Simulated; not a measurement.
# EuMg2Bi2

Computed with an electronic-structure code (plane waves, PAW, 420 eV cutoff): PBE, scalar-relativistic, collinear spin, Γ-centred 8×8×4 mesh, 0.05 eV Gaussian smearing; PAW files: the program's generated set soft_2.

```
Eu Mg Bi
1.0
     4.83565    0.00000    0.00000
    -2.41782    4.18779    0.00000
     0.00000    0.00000    7.84628
Eu Mg Bi
1 2 2
Direct
  0.00000 0.00000 0.00000
  0.66667 0.33333 0.62864
  0.33333 0.66667 0.37136
  0.66667 0.33333 0.24638
  0.33333 0.66667 0.75362
```

The chain of runs began from a measured cell (COD), expanded in volume.

Magnetic state: ferromagnetic, site spin moments Eu 6.90 μB.

Cell and atoms are those of this level's equilibrium.

The cell has space group P-3m1 (read at 0.01 Å). In it the stress is 0.00, 0.00, -0.01, 0.00, 0.00, 0.00 GPa and the largest force component 0.002 eV/Å. Each change below starts from this cell, without further relaxation. Stress is in GPa, positive in compression, in the order xx, yy, zz, yz, xz, xy; energies are counted from the cell above and are free energies with the smearing's entropy, which match forces and stress in a metal.

Task: What happens when atom 3 (Mg) is moved by 0.08 Å along x?

Result: The energy changes by 10.2 meV per cell, and the force on it along the shift is -0.257 eV/Å (−F/u = 3.21 eV/Å²). Stress: 0.05, 0.02, 0.00, 0.01, -0.12, -0.22.
| atom | Fx (eV/Å) | Fy | Fz |
| --- | --- | --- | --- |
| Eu1 | 0.006 | 0.001 | -0.001 |
| Mg2 | 0.027 | -0.002 | 0.001 |
| Mg3 | -0.257 | 0.020 | 0.014 |
| Bi4 | 0.218 | -0.019 | -0.012 |
| Bi5 | 0.007 | 0.000 | -0.002 |
In a harmonic crystal the energy would rise by −½F·u = ½ × 3.21 × 0.08² eV = 10.3 meV, which matches.

Task: What happens when atom 3 (Mg) is moved by 0.02 Å along z?

Result: The energy changes by 0.7 meV per cell, and the force on it along the shift is -0.068 eV/Å (−F/u = 3.41 eV/Å²). Stress: -0.02, -0.02, 0.06, 0.00, 0.00, 0.00.
```tsv
atom	Fx (eV/Å)	Fy	Fz
Eu1	0.000	0.000	0.020
Mg2	0.000	0.000	-0.004
Mg3	0.000	0.000	-0.068
Bi4	0.000	0.000	0.016
Bi5	0.000	0.000	0.035
```

Task: What stress follows from an engineering strain of 1 % in zz, atoms carried along?

Result: -0.17, -0.17, -0.66, 0.00, 0.00, 0.00 GPa; the energy changes by 3.4 meV per cell.
```tsv
atom	Fx (eV/Å)	Fy	Fz
Eu1	0.000	0.000	0.000
Mg2	0.000	0.000	-0.031
Mg3	0.000	0.000	0.031
Bi4	0.000	0.000	0.047
Bi5	0.000	0.000	-0.047
```
The change of the stress over the strain gives a clamped-atom stiffness of about 65 GPa for this component, a secant value that lies under the elastic constant in tension and over it in compression, by several per cent for each per cent of strain.
In a harmonic crystal the energy would rise by V(½Cε² − σ₀ε), with σ₀ the stress of the unstrained cell, = 3.4 meV, which matches.

Task: A single strain component, atoms carried along, gave the stress 0.00, 0.00, -0.01, 0.00, 0.08, 0.25. Which component, and about how large?

Result: An engineering strain of -1 % in xy; the energy changes by 1.3 meV per cell.

Task: All atoms and the cell are disturbed at random:
```
CELL_PARAMETERS angstrom
4.87224 0.01794 -0.01097
-2.42059 4.22037 0.00151
-0.01780 -0.00746 7.82143
ATOMIC_POSITIONS crystal
Eu 0.96874 0.99482 0.99526
Mg 0.65909 0.31482 0.62087
Mg 0.29342 0.67603 0.36662
Bi 0.72517 0.33142 0.25475
Bi 0.35357 0.68291 0.76249
```
Give the energy change, the stress and the forces.

Result: 570.1 meV per cell; stress 1.38, 0.76, 1.01, 1.07, 1.02, 1.70 GPa. Spin moments: Eu 6.86 μB.
| atom | Fx (eV/Å) | Fy | Fz |
| --- | --- | --- | --- |
| Eu1 | 0.699 | 0.030 | 0.016 |
| Mg2 | 0.024 | 0.390 | 0.364 |
| Mg3 | 1.639 | 0.710 | 0.654 |
| Bi4 | -1.970 | -0.603 | -0.635 |
| Bi5 | -0.393 | -0.528 | -0.399 |

Task: All atoms and the cell are disturbed at random:
```
CELL_PARAMETERS angstrom
4.84317 0.01537 -0.02272
-2.40827 4.20519 0.01488
-0.03687 0.00659 7.87387
ATOMIC_POSITIONS crystal
Eu 0.00008 0.99930 0.00287
Mg 0.66159 0.34164 0.62715
Mg 0.32702 0.66526 0.37387
Bi 0.67426 0.33248 0.24608
Bi 0.33705 0.66131 0.75002
```
Give the energy change, the stress and the forces.

Result: 28.5 meV per cell; stress -0.08, -0.59, -0.10, 0.09, 0.13, -0.17 GPa.
```
atom  Fx (eV/Å)      Fy      Fz
 Eu1      0.057  -0.014  -0.090
 Mg2      0.251  -0.188   0.005
 Mg3      0.165   0.040  -0.085
 Bi4     -0.214  -0.025   0.010
 Bi5     -0.258   0.188   0.160
```

These numbers lack spin–orbit coupling. The run wasn't fully tested for a lower electronic state. Site moments are of spin, integrated over atomic spheres.

Time and hardware: 7 timed runs behind this (inputs of 5 atoms) took 14 to 97 s of wall time each (median 61 s), on 4 threads of Arm Neoverse V1. Launch command: `dft run input.yaml --threads 4 --pin off --max-ram 7168MiB --backend cpu --events-out ev --progress --plain --runs-dir out`. The hosts were shared, and the program was a development build.
